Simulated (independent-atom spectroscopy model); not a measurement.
# X-ray reflectivity of InP / CaF₂ / SiO₂

Model calculation of the specular X-ray reflectivity by Parratt recursion with Névot-Croce roughness and Henke factors; no beam divergence or background; θ is the grazing angle of incidence, not 2θ. Photon energy 6930.3 eV; layers from the top.

```
layer  density (g/cm³)  thickness (nm)  roughness of its top (nm)
  InP             4.42            26.4                       0.69
 CaF₂             3.16            20.9                        0.5
 SiO₂              2.2       substrate                        0.1
```

```csv
θ (°),log₁₀ R
0.07,-0.02
0.09,-0.03
0.11,-0.03
0.13,-0.04
0.15,-0.05
0.17,-0.06
0.19,-0.07
0.21,-0.08
0.23,-0.09
0.25,-0.11
0.27,-0.13
0.29,-0.17
0.31,-0.23
0.33,-0.36
0.35,-0.54
0.37,-0.88
0.39,-1.22
0.41,-1.15
0.43,-1.22
0.45,-1.42
0.47,-1.55
0.49,-1.63
0.51,-1.86
0.53,-2.15
0.55,-2.03
0.57,-1.86
0.59,-1.89
0.61,-2.11
0.63,-2.39
0.65,-2.46
0.67,-2.43
0.69,-2.53
0.71,-2.73
0.73,-2.68
0.75,-2.50
0.77,-2.46
0.79,-2.60
0.81,-2.95
0.83,-3.26
0.85,-3.10
```

The reflectivity stays below one half from 0.33° on. Away from its ends the grid shows 5 minima deeper than 0.02 in log₁₀ R, and log₁₀ R is -3.1 at 0.85°.
